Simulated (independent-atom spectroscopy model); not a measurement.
Calculated for a thin film: kinematic factor at the mean atomic weight, Rutherford cross section in the laboratory frame with L'Ecuyer screening, area = atoms × cross section. Energy loss, isotope splitting and nuclear resonances are left out, resolution is ideal, and atoms about as light as the ion give no peak. Conditions: 0.2 MeV ¹H ions, scattering angle 160°.

Q: Which composition gives this spectrum?

| energy (keV) | relative intensity |
| --- | --- |
| 156.6 | 9.3 |
| 181.4 | 24.8 |
| 193.5 | 100.0 |

In this model the signal per atom, relative to the largest, is 0.0265 for the peak at 156.6, 0.165 for the peak at 181.4, 1.00 for the peak at 193.5.

A. CaSn₂O₅
B. CaSn₂O₄
C. Ca₃Sn₂O₇
D. Ca₂Sn₃O₈

A: C. Assignments: 156.6 O, 181.4 Ca, 193.5 Sn. Intensity over signal per atom gives O 9.3/0.0265 ≈ 350, Ca 24.8/0.165 ≈ 150, Sn 100.0/1.00 ≈ 100, in the ratio 7 : 3 : 2.
